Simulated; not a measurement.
**How far is this Si3W2 from the hull?**

Level of theory: DFT PBE, scalar-relativistic, plane waves, PAW. All cells share a 420 eV cutoff and Γ-centred k meshes spaced at most about 0.3 Å⁻¹ (about 0.25 or finer for metals, 2π included). No spin polarisation.

Formation energies are uncorrected and refer to the elements' standard structures at the same level.

Temperature and zero-point effects are left out. Spin–orbit coupling, which can matter for W, is left out.

The competitors are the elements and 3 reference phases of this chemical system (from databases or known types: Si2W, Si2W3, Si3W5), relaxed at the same level; other known phases may be missing.

The candidate was reached from: random cell.

Space group Cmmm (No. 65). a = 5.219 Å, b = 7.599 Å, c = 4.888 Å, α = 90.00°, β = 90.00°, γ = 90.00°
| atom | site | symmetry | x | y | z |
| --- | --- | --- | --- | --- | --- |
| Si | 4f | ..2/m | 0.2500 | 0.2500 | 0.5000 |
| Si | 2d | mmm | 0.0000 | 0.0000 | 0.5000 |
| W | 4e | ..2/m | 0.2500 | 0.2500 | 0.0000 |

Question: Where does it stand against these competitors?

Answer: Not stable. Its formation energy is 1.429 eV/atom. The lowest competing mixture at this composition is this:

```json
{"phase": "W", "space group": "-", "source": "element", "share of atoms": "0.1000", "ΔE_f (eV/atom)": "0.000"}
{"phase": "Si2W", "space group": "I4/mmm (No. 139)", "source": "Materials Project", "share of atoms": "0.9000", "ΔE_f (eV/atom)": "-0.339"}
```

The mixture lies at -0.305 eV/atom, and the candidate lies 1.73 eV/atom above it. The candidate matches no cell in the subsets of the Crystallography Open Database and the Materials Project at hand. A phase this far over the hull is unlikely to be made. It holds Si–Si nets (shortest 2.30 Å).
